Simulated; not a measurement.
**TiRe: stiffness from a series of strains**

```xyz
2
Lattice="3.1180 0.0000 0.0000 0.0000 3.1180 0.0000 0.0000 0.0000 3.1180" Properties=species:S:1:pos:R:3 pbc="T T T"
Ti    1.5590    1.5590    1.5590
Re    0.0000    0.0000    0.0000
```

Atoms are numbered in the order listed.

The geometry is COD entry 1523516, unchecked; take it as a test cell.

Spin polarisation is left out, and whether a magnetic state lies lower isn't shown here.

No spin–orbit coupling, which matters for the heavy atoms here.

These are results of an electronic-structure code, DFT, PBEsol, all-electron LAPW, scalar-relativistic, not measurements.

Sampling and basis: a Γ-centred 13×13×13 k mesh, Fermi–Dirac smearing of 0.05 eV, basis error target 1 meV/atom, no spin polarisation.

The strain is applied along the Cartesian axes of the cell as listed (the other components stay zero). Fractional coordinates are held (clamped ions).

σ is the change of stress from the unstrained cell, whose pressure is -7.75 GPa (positive in compression); in σ tension is positive, so slopes are stress–strain coefficients at that pressure. In a metal the k mesh adds noise.

Only quantities that a quadratic follows smoothly over the whole series are listed; rougher ones are left out.

| εzz | σzz (GPa) | σxx (GPa) |
| --- | --- | --- |
| -0.0200 | -7.20 | -3.24 |
| 0.0000 | 0.00 | 0.00 |
| 0.0100 | 3.13 | 1.50 |
| 0.0200 | 6.05 | 2.90 |

(1) Fit the series and read off the stiffness at zero strain.

(2) One run, at εzz = -0.0100, is withheld. Predict its row.

Answers

(1) Least-squares fits y = p0 + p1 x + p2 x² to the rows give σzz (GPa): p1 = 331, p2 = -1400; σxx (GPa): p1 = 154, p2 = -430. So C11 = 331 GPa and C12 = 154 GPa, which gives B = (C11 + 2 C12)/3 = 213 GPa.

(2) The fits give -3.47, -1.58; the run gave -3.43, -1.58.

Cost: 5 timed runs behind this (inputs of 2 atoms) took 30 to 69 s of wall time each (median 69 s), on one thread of Arm Neoverse V1 or Arm Neoverse V2. Launch command: `dft run input.yaml --threads 1 --pin off --max-ram 3072MiB --backend cpu --events-out ev --progress --plain --runs-dir out`. The hosts were shared, so the times are rough. The program was a development build.
